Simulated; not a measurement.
Input:

Relaxed Mg₂Si (antifluorite type, space group Fm-3m):

```xyz
3
Lattice="0.0000 3.1822 3.1822 3.1822 0.0000 3.1822 3.1822 3.1822 0.0000" Properties=species:S:1:pos:R:3 pbc="T T T"
Si     0.0000     0.0000     0.0000
Mg     1.5911     1.5911     1.5911
Mg     4.7733     4.7733     4.7733
```

In this cell atom 1 (Si, nearest neighbour Mg at 2.756 Å; its periodic images, 4.5 Å or more away, move with it) is moved by s along Cartesian [110], unit vector (0.707, 0.707, 0.000); all other atoms and the cell stay fixed.

These are PBE (plane waves to 420 eV, PAW, scalar-relativistic) values and carry that method's errors. k mesh 7×7×7 (Γ-centred), Fermi-Dirac smearing 0.05 eV. E stands for the smeared free energy. Mg2Si was relaxed with its symmetry unable to fall. The PAW data are the program's earlier set. ΔE is measured from the undisplaced structure.

The scan covers s from -0.550 to 0.550 Å in 11 points.

Q: Is this a single well or a double well?

A: A single well with its minimum at or next to zero displacement.

Q: Is the energy the same for equal positive and negative displacements?

A: Even: the same for both signs. With its periodic images moving along, the atom's site symmetry in this cell is m-3m.

Q: What is the energy change at s = 0.550 Å?

A: 873 meV/cell.

Q: What force acts on the atom along the line at s = -0.550 Å?

A: 3.65 eV/Å.

Q: What is the force constant k = d²E/ds² of this move at s = 0?

A: 4.86 eV/Å².

(A displaced cell: forces are minus the slopes of the energy, force constants its curvatures, and phonons follow from these.)
